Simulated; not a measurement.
# CuI, first-principles data

CuI:
```xyz
4
Lattice="4.2880 0.0000 0.0000 -2.1440 3.7135 0.0000 0.0000 0.0000 7.0559" Properties=species:S:1:pos:R:3 pbc="T T T"
Cu     2.1440     1.2378     6.1665
Cu     0.0000     2.4757     2.6385
I      2.1440     1.2378     3.5354
I      0.0000     2.4757     0.0074
```

Space group P6_3mc (No. 186), wurtzite; conventional cell a = 4.2880 Å, b = 4.2880 Å, c = 7.0559 Å, α = 90.00°, β = 90.00°, γ = 120.00°.

Method: plane-wave PAW PBE. Geometry: relaxed at this level of theory. Other levels are named where they apply.

Cell and energy:

```
Quantity                                                       Value
-----------------------------------------------------  -------------
Volume per atom                                             28.09 Å³
Density                                                   5.63 g/cm³
Formation energy from the elements (no fitted shifts)  -140 meV/atom
```

Electronic structure:

```
Property                                                                       Value
--------------------------------------------  --------------------------------------
Band gap                                                            1.14 eV (direct)
Valence-band maximum                                                            at Γ
Conduction-band minimum                                                         at Γ
Electron effective mass                       0.14, 0.16, 0.16 mₑ (principal values)
Hole effective mass, band 1 of 2 at the edge           1.6 along x, 1.5 along z (mₑ)
Hole effective mass, band 2 of 2 at the edge          0.20 along x, 1.5 along z (mₑ)
```

Mechanics:

```
Property                               Value
----------------------------------  --------
Bulk modulus (Birch–Murnaghan fit)  38.6 GPa
Pressure derivative B′                   5.2
```

The workflow started from a Materials Project entry (that database holds measured and hypothetical structures alike); the Crystallography Open Database files this formula in space group No. 186, but the cells were not matched. It is not the phase usual at ambient conditions (space group No. 216). The PBE relaxation kept the symmetry of its start; whether a distortion lowers the energy is not shown. The run is not spin-polarised. The references are the lowest solids computed at this level, not always the standard phases. Scalar-relativistic: spin–orbit coupling is off unless named, which matters more the heavier the elements.

Potentials: the later of the program's two PAW sets.
